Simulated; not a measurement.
RbCaH$_{3}$: an elastic constant from a strain scan

Level of theory: DFT PBE, scalar-relativistic, plane waves, PAW. Settings: plane waves to 420 eV, k-mesh 6×6×6 (Γ-centred), Gaussian smearing 0.05 eV. No spin polarisation. Energies are free energies at this smearing, counted from the undisturbed cell; pressure is positive in compression.

Zero of the scan (as given, not relaxed at this level; it stands at -0.1 GPa, and it needn't be the usual structure):

```
CELL_PARAMETERS angstrom
4.54700 0.00000 0.00000
0.00000 4.54700 0.00000
0.00000 0.00000 4.54700
ATOMIC_POSITIONS crystal
Rb 0.00000 0.00000 0.00000
Ca 0.50000 0.50000 0.50000
H 0.00000 0.50000 0.50000
H 0.50000 0.00000 0.50000
H 0.50000 0.50000 0.00000
```

The cell is strained by ε times the Voigt pattern (0, 0, 0, 1, 0, 0) (xx, yy, zz, yz, xz, xy; engineering shear) with fractional coordinates fixed. The cell holds 5 atoms in V0 = 94.01 Å³. The stress column is τ = (1/V0) dE/dε, got from the stress tensor σ (compression positive) at each point as −det(1 + εP) σ : P(1 + εP)⁻¹, with P the pattern as a tensor.

| ε | ΔE (meV/atom) | τ (GPa) |
| --- | --- | --- |
| -0.0525 | 2.909 | -0.947 |
| -0.0450 | 2.140 | -0.810 |
| -0.0375 | 1.483 | -0.674 |
| -0.0300 | 0.949 | -0.539 |
| -0.0225 | 0.535 | -0.404 |
| -0.0150 | 0.240 | -0.269 |
| -0.0075 | 0.062 | -0.134 |
| 0.0000 | 0.000 | 0.000 |
| 0.0075 | 0.062 | 0.134 |
| 0.0150 | 0.240 | 0.269 |
| 0.0225 | 0.535 | 0.404 |
| 0.0300 | 0.949 | 0.539 |
| 0.0375 | 1.483 | 0.674 |
| 0.0450 | 2.140 | 0.810 |
| 0.0525 | 2.909 | 0.947 |
| 0.0600 | ? | ? |

Question: Which combination of elastic constants does this scan measure, and how large is it?

Answer: For small ε, τ = τ0 + Kε with K = pᵀCp, which for this pattern is C44 in the cubic axes. The parabola through τ at ε = -0.0075, 0 and 0.0075 has slope K = 17.9 GPa at zero. The energies per cell, E = NΔE, of the wider pair ε = ±0.0300 give K = 2[E(ε₊)/ε₊ − E(ε₋)/ε₋]/[(ε₊ − ε₋)V0] = 18.0 GPa, in agreement.

Question: Predict the withheld row at ε = 0.0600 from the harmonic law, and compare.

Answer: ΔE = V0(τ0 ε + Kε²/2)/N = 3.787 meV/atom and τ = 1.08 GPa. The calculation gives 3.804 meV/atom and 1.08 GPa, a miss of 0.5 % of the harmonic energy, so the harmonic law still holds here.

Time and hardware: 9 of the runs behind this (PBE single point; inputs of 5 atoms) took 1.7 to 3.8 s of wall time each (median 3.8 s), on one thread (processor not recorded). The program was a development build.
